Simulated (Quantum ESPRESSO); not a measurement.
Field gradients of K2NaCl3 from PBE PAW (JTH datasets; density from pw.x of a modified build of Quantum ESPRESSO, gradients reconstructed from it by a script). The input of pw.x:

```
&CONTROL
  calculation = 'scf'
  prefix = 'x'
  pseudo_dir = './pseudo'
  outdir = './out'
  tprnfor = .true.
/
&SYSTEM
  ibrav = 0
  nat = 6
  ntyp = 3
  ecutwfc = 60
  ecutrho = 240
  occupations = 'fixed'
  nbnd = 28
/
&ELECTRONS
  conv_thr = 1e-11
/
ATOMIC_SPECIES
K 39.098 K.GGA_PBE-JTH.UPF
Na 22.990 Na.GGA_PBE-JTH.UPF
Cl 35.450 Cl.GGA_PBE-JTH.UPF
CELL_PARAMETERS angstrom
    4.273970175365     0.000000000000     0.000000000000
   -2.136985087682     3.701366746883     0.000000000000
    0.000000000000     0.000000000000    10.570670000000
ATOMIC_POSITIONS crystal
K      0.333333000000     0.666667000000     0.679020000000
K      0.666666333333     0.333333666667     0.320980000000
Na    -0.000000333333     0.000000333333     0.000000000000
Cl     0.333333000000     0.666667000000     0.142990000000
Cl     0.666666333333     0.333333666667     0.857010000000
Cl    -0.000000333333     0.000000333333     0.500000000000
K_POINTS automatic
6 6 2 0 0 0
```
Geometry: a computed entry of the Materials Project; it was not checked against measured cells. It is K2NaCl3 in P-3m1; whether this form has been observed was not checked. Stability against distortions was not tested.

Vzz is the sum of three terms, each taken along its main axis: the smooth valence density, the ions (nucleus and frozen core) with the augmentation charges of all other spheres, and the all-electron minus smooth density in the atom's own sphere. The split hangs on the datasets.  Cores are frozen. Against all-electron runs on small test molecules, this scheme's |Vzz| missed by +10 % on K, −3 to −9 % on Cl. Na had no test against all-electron runs.

| site | smooth valence density | ions and other spheres | own sphere | Vzz (a.u.) |
|---|---|---|---|---|
| K (atoms 1, 2) | -0.014 | 0.009 | (withheld) | (withheld) |
| Na (atom 3) | 0.029 | -0.025 | (withheld) | (withheld) |
| Cl1 (atoms 4, 5) | -0.004 | 0.000 | (withheld) | (withheld) |
| Cl2 (atom 6) | -0.006 | 0.012 | (withheld) | (withheld) |

Question: Some entries are withheld; supply them.

Answer: 
- K (atoms 1, 2), own sphere: -0.063
- K (atoms 1, 2), Vzz (a.u.): -0.068
- Na (atom 3), own sphere: 0.034
- Na (atom 3), Vzz (a.u.): 0.038
- Cl1 (atoms 4, 5), own sphere: -0.063
- Cl1 (atoms 4, 5), Vzz (a.u.): -0.068
- Cl2 (atom 6), own sphere: 0.081
- Cl2 (atom 6), Vzz (a.u.): 0.087
